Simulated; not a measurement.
Consider the following.

TiB2:
```cif
data_B2Ti
_chemical_formula_sum 'Ti1 B2'
_space_group_name_H-M_alt 'P 1'
_space_group_IT_number 1
_cell_length_a 3.03189
_cell_length_b 3.03189
_cell_length_c 3.22473
_cell_angle_alpha 90.000
_cell_angle_beta 90.000
_cell_angle_gamma 120.000
loop_
_space_group_symop_operation_xyz
  'x, y, z'
loop_
_atom_site_label
_atom_site_type_symbol
_atom_site_fract_x
_atom_site_fract_y
_atom_site_fract_z
_atom_site_occupancy
Ti1 Ti 0.00000 0.00000 0.00000 1
B1 B 0.33333 0.66667 0.50000 1
B2 B 0.66667 0.33333 0.50000 1
```

This is the PBE-relaxed structure.

Question: All from PBE in a plane-wave PAW code, unless another level is named. Predict the electronic character.

Answer: metallic (no gap).

Question: What about the density of states at the Fermi level?

Answer: 0.12 states/eV per atom (mean over ±0.08 eV).

Question: Next, the formation energy from the elements (no fitted shifts)?

Answer: -103 kJ/mol of atoms.

Space group P6/mmm. The PBE relaxation kept the symmetry of its start; phonons on a q-mesh show no instability. No spin polarisation was allowed. The references are the lowest solids computed at this level, not always the standard phases.

Potentials: the later of the program's two PAW sets.
